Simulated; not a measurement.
Input:

Ti₃AlB:
```cif
data_AlBTi3
_chemical_formula_sum 'Al1 Ti3 B1'
_space_group_name_H-M_alt 'Pm-3m'
_space_group_IT_number 221
_space_group_name_Hall '-P 4 2 3'
_cell_length_a 4.26909
_cell_length_b 4.26909
_cell_length_c 4.26909
_cell_angle_alpha 90.000
_cell_angle_beta 90.000
_cell_angle_gamma 90.000
loop_
_atom_site_label
_atom_site_type_symbol
_atom_site_symmetry_multiplicity
_atom_site_Wyckoff_symbol
_atom_site_fract_x
_atom_site_fract_y
_atom_site_fract_z
_atom_site_occupancy
Al1 Al 1 a 0.00000 0.00000 0.00000 1
Ti1 Ti 3 c 0.00000 0.50000 0.50000 1
B1 B 1 b 0.50000 0.50000 0.50000 1
```

This is the PBE-relaxed structure.

**Question.** All from PBE (plane waves, PAW), unless another level is named. Predict the electronic character.

**Answer.** metallic (no gap).

**Question.** And the density of states at the Fermi level?

**Answer.** 0.63 states/eV per atom (mean over ±0.08 eV).

**Question.** Next, the formation energy from the elements (no fitted shifts)?

**Answer.** -397 meV/atom.

The start of the workflow was typed in or built on a structure type; neither database checked (COD, Materials Project) lists it. Whether it is the stable phase at ambient conditions was not checked. The PBE relaxation kept the symmetry of its start; whether a distortion lowers the energy is not shown. No spin polarisation was allowed. The references are the lowest solids computed at this level, not always the standard phases.

Potentials: the earlier of the program's two PAW sets.
